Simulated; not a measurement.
RbIO3:
```cif
data_I3O9Rb3
_chemical_formula_sum 'Rb3 I3 O9'
_space_group_name_H-M_alt 'R3m :H'
_space_group_IT_number 160
_space_group_name_Hall 'R 3 -2"'
_cell_length_a 6.40520
_cell_length_b 6.40520
_cell_length_c 7.90713
_cell_angle_alpha 90.000
_cell_angle_beta 90.000
_cell_angle_gamma 120.000
loop_
_atom_site_label
_atom_site_type_symbol
_atom_site_symmetry_multiplicity
_atom_site_Wyckoff_symbol
_atom_site_fract_x
_atom_site_fract_y
_atom_site_fract_z
_atom_site_occupancy
Rb1 Rb 3 a 0.00000 0.00000 0.51327 1
I1 I 3 a 0.00000 0.00000 0.00091 1
O1 O 9 b 0.37783 0.18892 0.22584 1
```
(The calculation used a cell of 5 atoms; values per cell refer to that cell.)

Relaxed at zero pressure with DFT-r²SCAN with PAW potentials.

The volume is raised by 6 % and shape and atoms relax at that volume. What pressure results, and how do the axes share the change?

-1.3 GPa; a 1.5 %, b 1.5 %, c 2.9 %; the energy rises by 5 meV/atom.

The gap sampled on the k-mesh is 3.24 eV before. And after?

3.44 eV.

Give the new structure.


Space group R3m, hexagonal axes (No. 160); a = 6.500 Å, b = 6.500 Å, c = 8.138 Å, α = 90.00°, β = 90.00°, γ = 120.00°

```
atom  site  symmetry       x       y       z
----  ----  --------  ------  ------  ------
Rb      3a        3m  0.0000  0.0000  0.5079
I       3a        3m  0.0000  0.0000  0.9986
O       9b        .m  0.3809  0.1904  0.2284
```

The phase is kept; no other phase was compared at this pressure.

The first step of the workflow began from a Materials Project structure, measured or hypothetical; the Crystallography Open Database copy checked does not list it. Whether it is the stable phase at ambient conditions was not checked. Symmetry was held in the r²SCAN relaxation; whether a distortion lowers the energy is not shown. Scalar-relativistic: spin–orbit coupling is off unless named, which matters more the heavier the elements.

Potentials: the later of the program's two PAW sets.
